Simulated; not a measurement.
TaS$_{2}$:
```cif
data_S2Ta
_chemical_formula_sum 'Ta1 S2'
_space_group_name_H-M_alt 'P 1'
_space_group_IT_number 1
_cell_length_a 3.37010
_cell_length_b 3.37010
_cell_length_c 6.01278
_cell_angle_alpha 90.000
_cell_angle_beta 90.000
_cell_angle_gamma 120.000
loop_
_space_group_symop_operation_xyz
  'x, y, z'
loop_
_atom_site_label
_atom_site_type_symbol
_atom_site_fract_x
_atom_site_fract_y
_atom_site_fract_z
_atom_site_occupancy
Ta1 Ta 0.00000 0.00000 0.00000 1
S1 S 0.33333 0.66667 0.25226 1
S2 S 0.66667 0.33333 0.74774 1
```

Relaxed with r²SCAN+D4.

Q: Decompose the optical modes at the zone centre into irreducible representations, and say which are infrared and Raman allowed.

A: Point group -3m: Γ_opt = A1g + A2u + Eg + Eu. Infrared: A2u, Eu. Raman: A1g, Eg.

Q: Assign frequencies (DFPT, plane-wave PAW r²SCAN+D4).

A: Eu 215, Eg 269, A2u 371, A1g 377 cm⁻¹.

Space group P-3m1 (CdI2 type). Symmetry was held in the r²SCAN+D4 relaxation; of distortions, only those at the zone centre were tested. No spin polarisation was allowed. With an odd number of electrons in the cell and no spin polarisation, the count alone makes it a metal. As this level gives no gap, phonon frequencies hold no LO–TO term and depend on the k-mesh and smearing (Fermi–Dirac, 0.1 eV here). Spin–orbit coupling is left out wherever it is not named.

Potentials: the later of the program's two PAW sets.
